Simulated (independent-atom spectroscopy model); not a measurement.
## X-ray reflectivity of MgF₂ / SrTiO₃

Model calculation of the specular X-ray reflectivity by Parratt recursion with Névot-Croce roughness and Henke factors; no beam divergence or background; θ is the grazing angle of incidence, not 2θ. Photon energy 8047.8 eV; layers from the top.

```csv
layer,density (g/cm³),thickness (nm),roughness of its top (nm)
MgF₂,2.96,35.4,0.82
SrTiO₃,5.12,substrate,0.22
```

(θ (°), log₁₀ R): (0.080, 0.00), (0.110, 0.00), (0.140, -0.01), (0.170, -0.01), (0.200, -0.01), (0.230, -0.02), (0.260, -0.22), (0.290, -0.12), (0.320, -0.95), (0.350, -0.87), (0.380, -1.60), (0.410, -2.31), (0.440, -1.61), (0.470, -1.91), (0.500, -3.91), (0.530, -2.33), (0.560, -2.16), (0.590, -2.68), (0.620, -3.98), (0.650, -2.66), (0.680, -2.62), (0.710, -3.26), (0.740, -3.98), (0.770, -3.00), (0.800, -3.01), (0.830, -3.70), (0.860, -4.21), (0.890, -3.33), (0.920, -3.34), (0.950, -4.02), (0.980, -4.50), (1.010, -3.63), (1.040, -3.63), (1.070, -4.25), (1.100, -4.77), (1.130, -3.92), (1.160, -3.89), (1.190, -4.43), (1.220, -4.99), (1.250, -4.20), (1.280, -4.13), (1.310, -4.58), (1.340, -5.13), (1.370, -4.46), (1.400, -4.35), (1.430, -4.71), (1.460, -5.21), (1.490, -4.70), (1.520, -4.57), (1.550, -4.84), (1.580, -5.26), (1.610, -4.92), (1.640, -4.77), (1.670, -4.97), (1.700, -5.32), (1.730, -5.12), (1.760, -4.96), (1.790, -5.10), (1.820, -5.38), (1.850, -5.28)

The reflectivity stays below one half from 0.32° on. Away from its ends the grid shows 15 minima deeper than 0.02 in log₁₀ R, and log₁₀ R is -5.3 at 1.85°.
